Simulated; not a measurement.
Input file for the program:

Input:
```yaml
crystal:
  lattice:
    - [3.5498956765, 0.0, 0.0]
    - [-1.7749478383, 3.1053533704, 0.0]
    - [0.0, 0.0, 45.0]
  periodic: [true, true, false]
  atoms:
    - { symbol: P, position: [0.3333333333, 0.6666666667, 0.3935648826] }
    - { symbol: Si, position: [0.6666666667, 0.3333333333, 0.4155289318] }
    - { symbol: P, position: [0.6666666667, 0.3333333333, 0.4649368272] }
    - { symbol: Sc, position: [0.0, 0.0, 0.5] }
    - { symbol: P, position: [0.3333333333, 0.6666666667, 0.5350631728] }
    - { symbol: Si, position: [0.3333333333, 0.6666666667, 0.5844710682] }
    - { symbol: P, position: [0.6666666667, 0.3333333333, 0.6064351174] }
kpoints:
  mp_grid: { grid: [24, 24, 1] }
basis: { xc_grid: 2 }
hamiltonian:
  xc: pbe
  pseudopotentials: { kind: paw }
scf:
  occupations: { method: gaussian, width: 0.05 }
relax:
  f_tol: 0.005
  max_steps: 150
output:
  eigenvalues: true
  stress: true
  write_potential: true
  volumetric_format: []
```

Output (shortened):

```
WARN output.stress: scf.convergence.dr2_threshold = 2.5e-8 eV (the default of a walk held to its f_tol) is looser than the 7e-10 eV advised for a printed …
Pseudopotential: P, paw, valence charge 5
Pseudopotential: Si, paw, valence charge 4
Pseudopotential: Sc, paw, valence charge 11
Functional definition: PBE
Crystal: 7 atoms, lattice volume = 496.066 Å³
Basis set: ecut = 420 eV, 9557 PW (Γ), exchange–correlation on 48×48×640 points (8 copies of the dense FFT grid, shifted against one another)
Bands: 27, of which v1, the nominal top of the filled ones, is band 20 counted from 1 (19 counted from 0)
Symmetry: 4 space group operations
Space group: C2/m (ITA 12), of the structure as read, at distance tolerance 7.9e-5 Å
k-points: 157 of 576
SCF iter   1: F=—  HF=-6432.835775 eV  |F-HF|=—  |Δ(HF+E_count)|=         —  Δρ=2.86e-3  dr2=1.81e-1  ethr=1.77e-3  ⟨swp⟩=14.4  Hψ=37599  notcnv=0
preconditioner: auto → LDOS
SCF iter   2: F=—  HF=-6432.844726 eV  |F-HF|=—  |Δ(HF+E_count)|=   8.95e-3  Δρ=2.79e-3  dr2=2.83e-1  ethr=4.64e-4  ⟨swp⟩=4.6  Hψ=10194  notcnv=0  defer=349
SCF iter   3: F=—  HF=-6432.814853 eV  |F-HF|=—  |Δ(HF+E_count)|=   2.99e-2  Δρ=5.70e-4  dr2=4.66e-3  ethr=4.64e-4  ⟨swp⟩=3.3  Hψ=6788  notcnv=0  defer=349
SCF iter   4: F=—  HF=-6432.814263 eV  |F-HF|=—  |Δ(HF+E_count)|=   5.89e-4  Δρ=1.78e-4  dr2=5.54e-4  ethr=1.19e-5  ⟨swp⟩=3.3  Hψ=8907  notcnv=0  defer=336
SCF iter   5: F=—  HF=-6432.814324 eV  |F-HF|=—  |Δ(HF+E_count)|=   6.02e-5  Δρ=5.83e-5  dr2=1.46e-5  ethr=1.42e-6  ⟨swp⟩=2.9  Hψ=7600  notcnv=0  defer=335
SCF iter   6: F=—  HF=-6432.814352 eV  |F-HF|=—  |Δ(HF+E_count)|=   2.82e-5  Δρ=1.75e-5  dr2=9.61e-7  ethr=3.74e-8  ⟨swp⟩=3.5  Hψ=8938  notcnv=0  defer=335
SCF iter   7: F=-6432.814355 eV  HF=-6432.814355 eV  |F-HF|=2.13e-7  |Δ(HF+E_count)|=   2.99e-6  Δρ=4.76e-6  dr2=1.08e-7  ethr=1.60e-9  ⟨swp⟩=25.2  Hψ=51976  notcnv=0
SCF 1 converged in 7 iterations: F = -6432.814355 eV  dr2 = 1.08e-7
relax step   1: F+E_penalty+E_count = -6432.81435501 eV  Δ(F+E_penalty+E_count) = +0.000e0 eV  max|allowed force component| = 6.664e-2 eV/Å  Δτ_max = 0.0000 Å  (7 SCF iters, dr2 threshold 6.25e-7 eV, accepted)
Crystal: 7 atoms, lattice volume = 496.066 Å³
iter 1 solved again at ethr=1.36e-5 eV; its pass at ethr=3.10e-3 eV (dr2=5.29e-3 eV) is discarded
SCF iter   1: F=—  HF=-6432.815949 eV  |F-HF|=—  |Δ(HF+E_count)|=         —  Δρ=8.22e-4  dr2=5.52e-3  ethr=1.36e-5  ⟨swp⟩=3.6  Hψ=17712  notcnv=0  defer=357
preconditioner: auto → LDOS
SCF iter   2: F=—  HF=-6432.815966 eV  |F-HF|=—  |Δ(HF+E_count)|=   1.67e-5  Δρ=4.01e-4  dr2=6.55e-3  ethr=1.36e-5  ⟨swp⟩=2.3  Hψ=6367  notcnv=0  defer=357
SCF iter   3: F=—  HF=-6432.815471 eV  |F-HF|=—  |Δ(HF+E_count)|=   4.95e-4  Δρ=1.67e-4  dr2=1.34e-3  ethr=1.36e-5  ⟨swp⟩=2.4  Hψ=5747  notcnv=0  defer=357
SCF iter   4: F=—  HF=-6432.815319 eV  |F-HF|=—  |Δ(HF+E_count)|=   1.52e-4  Δρ=4.97e-5  dr2=6.50e-5  ethr=3.43e-6  ⟨swp⟩=2.8  Hψ=6549  notcnv=0  defer=357
SCF iter   5: F=—  HF=-6432.815369 eV  |F-HF|=—  |Δ(HF+E_count)|=   5.04e-5  Δρ=1.29e-5  dr2=1.45e-6  ethr=1.67e-7  ⟨swp⟩=2.8  Hψ=6916  notcnv=0  defer=357
iter 6 did not close the SCF: its close was put off until two iterations running show no level that it waits for move by more than its bar …
SCF iter   6: F=-6432.815370 eV  HF=-6432.815370 eV  |F-HF|=2.30e-7  |Δ(HF+E_count)|=   8.04e-7  Δρ=3.96e-6  dr2=7.49e-8  ethr=7.12e-10  ⟨swp⟩=24.5  Hψ=51176  notcnv=0
iter 7 did not close the SCF: its close was put off until two iterations running show no level that it waits for move by more than its bar …
SCF iter   7: F=-6432.815370 eV  HF=-6432.815370 eV  |F-HF|=1.71e-8  |Δ(HF+E_count)|=   2.35e-7  Δρ=9.06e-7  dr2=8.83e-9  ethr=1.92e-10  ⟨swp⟩=9.8  Hψ=33571  notcnv=0
SCF iter   8: F=-6432.815370 eV  HF=-6432.815370 eV  |F-HF|=3.21e-9  |Δ(HF+E_count)|=   1.91e-8  Δρ=2.26e-7  dr2=2.54e-10  ethr=2.26e-11  ⟨swp⟩=9.2  Hψ=31105  notcnv=0
SCF 2 converged in 8 iterations: F = -6432.815370 eV  dr2 = 2.54e-10
relax step   2: F+E_penalty+E_count = -6432.81537007 eV  Δ(F+E_penalty+E_count) = -1.015e-3 eV  max|allowed force component| = 3.314e-2 eV/Å  Δτ_max = 0.0213 Å  (8 SCF iters, dr2 threshold 2.78e-7 eV, accepted)
Crystal: 7 atoms, lattice volume = 496.066 Å³
SCF iter   1: F=—  HF=-6432.815673 eV  |F-HF|=—  |Δ(HF+E_count)|=         —  Δρ=2.57e-4  dr2=5.12e-4  ethr=1.32e-5  ⟨swp⟩=2.0  Hψ=9998  notcnv=0  defer=360
preconditioner: auto → LDOS
SCF iter   2: F=—  HF=-6432.815650 eV  |F-HF|=—  |Δ(HF+E_count)|=   2.35e-5  Δρ=1.21e-4  dr2=5.31e-4  ethr=1.31e-6  ⟨swp⟩=3.3  Hψ=9655  notcnv=0  defer=362
SCF iter   3: F=—  HF=-6432.815627 eV  |F-HF|=—  |Δ(HF+E_count)|=   2.28e-5  Δρ=5.99e-5  dr2=2.22e-4  ethr=1.31e-6  ⟨swp⟩=2.0  Hψ=5303  notcnv=0  defer=362
SCF iter   4: F=—  HF=-6432.815602 eV  |F-HF|=—  |Δ(HF+E_count)|=   2.46e-5  Δρ=2.25e-5  dr2=1.82e-5  ethr=5.70e-7  ⟨swp⟩=2.6  Hψ=5741  notcnv=0  defer=362
SCF iter   5: F=—  HF=-6432.815651 eV  |F-HF|=—  |Δ(HF+E_count)|=   4.81e-5  Δρ=5.87e-6  dr2=8.64e-7  ethr=4.66e-8  ⟨swp⟩=2.5  Hψ=5957  notcnv=0  defer=362
SCF iter   6: F=-6432.815651 eV  HF=-6432.815651 eV  |F-HF|=3.01e-8  |Δ(HF+E_count)|=   8.93e-9  Δρ=1.27e-6  dr2=1.28e-8  ethr=1.76e-10  ⟨swp⟩=19.9  Hψ=49725  notcnv=0
SCF 3 converged in 6 iterations: F = -6432.815651 eV  dr2 = 1.28e-8
relax step   3: F+E_penalty+E_count = -6432.81565061 eV  Δ(F+E_penalty+E_count) = -2.805e-4 eV  max|allowed force component| = 7.710e-3 eV/Å  Δτ_max = 0.0055 Å  (6 SCF iters, accepted)
Crystal: 7 atoms, lattice volume = 496.066 Å³
SCF iter   1: F=—  HF=-6432.815615 eV  |F-HF|=—  |Δ(HF+E_count)|=         —  Δρ=6.04e-5  dr2=1.44e-5  ethr=7.25e-7  ⟨swp⟩=2.0  Hψ=9250  notcnv=0
preconditioner: auto → LDOS
SCF iter   2: F=—  HF=-6432.815661 eV  |F-HF|=—  |Δ(HF+E_count)|=   4.67e-5  Δρ=2.11e-5  dr2=5.16e-6  ethr=3.70e-8  ⟨swp⟩=3.2  Hψ=9647  notcnv=0
SCF iter   3: F=—  HF=-6432.815661 eV  |F-HF|=—  |Δ(HF+E_count)|=   4.64e-7  Δρ=8.15e-6  dr2=2.64e-6  ethr=1.32e-8  ⟨swp⟩=3.2  Hψ=7821  notcnv=0
SCF iter   4: F=—  HF=-6432.815661 eV  |F-HF|=—  |Δ(HF+E_count)|=   3.35e-7  Δρ=2.92e-6  dr2=7.13e-8  ethr=6.76e-9  ⟨swp⟩=2.5  Hψ=5959  notcnv=0
SCF iter   5: F=-6432.815661 eV  HF=-6432.815661 eV  |F-HF|=6.95e-9  |Δ(HF+E_count)|=   1.26e-8  Δρ=8.25e-7  dr2=5.31e-9  ethr=6.41e-11  ⟨swp⟩=18.6  Hψ=42807  notcnv=0
SCF 4 converged in 5 iterations: F = -6432.815661 eV  dr2 = 5.31e-9
relax step   4: F+E_penalty+E_count = -6432.81566059 eV  Δ(F+E_penalty+E_count) = -9.983e-6 eV  max|allowed force component| = 4.408e-4 eV/Å  Δτ_max = 0.0017 Å  (5 SCF iters, accepted)
WARN: The output density's exchange-correlation potential varies sharply where the density is thin …
the relaxation is at rest under the 4 symmetry operations that the run kept from its start: a minimum is not shown …
SCF converged after 5 iterations
Stability not checked: this state was not tested for a lower state beside it, because too few of the mixer's solves of this state at the end of the SCF gave a …
Free energy (F): -6432.815661 eV
Harris-Foulkes:  -6432.815661 eV  (|F-HF|=6.95e-9)
Internal energy: -6432.813393 eV  (E = F + TS)
E sigma→0 (E₀):  -6432.814527 eV
Entropy (-TS):   -0.002267 eV (-0.324 meV/atom)
Fermi energy:    -5.540596 eV
--- Per-component energies (eV) ---
  E_band       = -631.896209
  E_kinetic    = 624.620282
  E_local      = -96795.884291  (includes V_loc(G=0)·N_el)
  E_nonlocal   = 268.753726
  E_hartree    = 47944.033784
  E_xc         = -461.276386
  E_vxc        = -466.444513  (∫ρ·V_xc dr)
  E_paw        = -4258.320672  (= ΣΔE_a)
  E_vpaw       = -151.016612  (= ΣTr[D̂ρ^β])
  E_aug_tail   = 0.000035  (compensation charges beyond the density's cutoff)
  E_ewald      = 46245.260129
  E_smearing   = -0.002267  (= −TS)
  E_closure    =  0.000000  (closes the sum)
  Σ components = -6432.815661   (vs F -6432.815661, Δ=0.00e0)
  [band-id]    e_kinetic+e_local+e_nonlocal+2·e_hartree+e_vxc+e_vpaw+e_augmentation_tail = -631.903804   (vs E_band -631.896209, Δ=-7.60e-3)
--- Forces (eV/Å), atoms counted from 1 ---
  atom   1  P      0.00000000    -0.00024800     0.00004257
  atom   2  Si     0.00000000     0.00033132     0.00044075
  atom   3  P      0.00000000     0.00035625    -0.00035544
  atom   4  Sc     0.00000000     0.00000000     0.00000000
  atom   5  P      0.00000000    -0.00035625     0.00035544
  atom   6  Si     0.00000000    -0.00033132    -0.00044075
  atom   7  P      0.00000000     0.00024800    -0.00004257
  max |Σ_I F_I| component: 0.0 eV/Å
--- 2D stress c σ (N/m, compression-positive) ---
        1.569154       0.000000       0.000000
        0.000000       0.585383       0.000000
        0.000000       0.000000       0.000000
  P = ½ c Tr σ = 1.0773 N/m
--- Band table (eV; the first three rows and the last of 157) ---
  k-point 0: bands = ["-54.1036", "-32.7543", "-32.7381", "-32.7357", "-18.5707", "-18.5424", "-16.3528", "-15.6535", "-11.5801", "-10.3739", "-7.8353", "-6.7431", "-6.6872", "-6.6573", "-6.6296", "-6.5974", "-6.0444", "-5.9772", "-4.1897", "-4.1854", …
  k-point 1: bands = ["-54.1034", "-32.7538", "-32.7409", "-32.7363", "-18.5485", "-18.5204", "-16.3338", "-15.6426", "-11.5637", "-10.3699", "-7.8214", "-6.9293", "-6.8827", "-6.6985", "-6.6478", "-6.6434", "-6.0799", "-5.9760", "-4.4457", "-4.1793", …
  k-point 2: bands = ["-54.1026", "-32.7521", "-32.7490", "-32.7381", "-18.4821", "-18.4545", "-16.2773", "-15.6104", "-11.5166", "-10.3610", "-7.7840", "-7.3940", "-7.3654", "-6.8148", "-6.7702", "-6.7066", "-6.1756", "-5.9711", "-4.8571", "-4.3179", …
  k-point 156: bands = ["-54.0884", "-32.8724", "-32.8054", "-32.7198", "-16.3962", "-16.3878", "-15.1116", "-15.0590", "-12.5325", "-12.4664", "-10.0518", "-9.9895", "-9.2257", "-9.1954", "-8.5755", "-8.0289", "-7.2477", "-6.9279", "-6.6887", "-6.5676", …
--- Relaxed structure (4 steps of the walk, 4 accepted, 0 SCFs on fresh bases) ---
  F+E_penalty+E_count = -6432.81566059 eV   max|allowed force component| = 4.408e-4 eV/Å
  cell:  # Å, volume = 496.0656 Å³
    - [3.5498956765, 2.8578929767153885e-11, 0.0]
    - [-1.774947838275, 3.1053533703857106, 0.0]
    - [0.0, 0.0, 45.0]
  atoms:
    - { symbol: P, position: [0.3359252219171873, 0.6718504438343748, 0.39329262554914596] }
    - { symbol: Si, position: [0.6684956590658064, 0.3369913181316128, 0.4153904149779051] }
    - { symbol: P, position: [0.6676567407812475, 0.3353134815624949, 0.4647750255816105] }
    - { symbol: Sc, position: [0.0, 0.0, 0.5] }
    - { symbol: P, position: [0.3323432592187525, 0.6646865184375051, 0.5352249744183896] }
    - { symbol: Si, position: [0.3315043409341935, 0.663008681868387, 0.5846095850220949] }
    - { symbol: P, position: [0.6640747780828125, 0.3281495561656251, 0.6067073744508541] }
```

Cost: very roughly 10 core-minutes on shared cores.

This run is a variant of the relaxed cell: strain -1 % along x, +0 % along y, atoms relaxed.

The layer was typed in or built on a layer type; whether it exists free-standing was not checked. The strained cell keeps its size and symmetry.

Potentials: the later of the program's two PAW sets.

The program is a plane-wave DFT code.
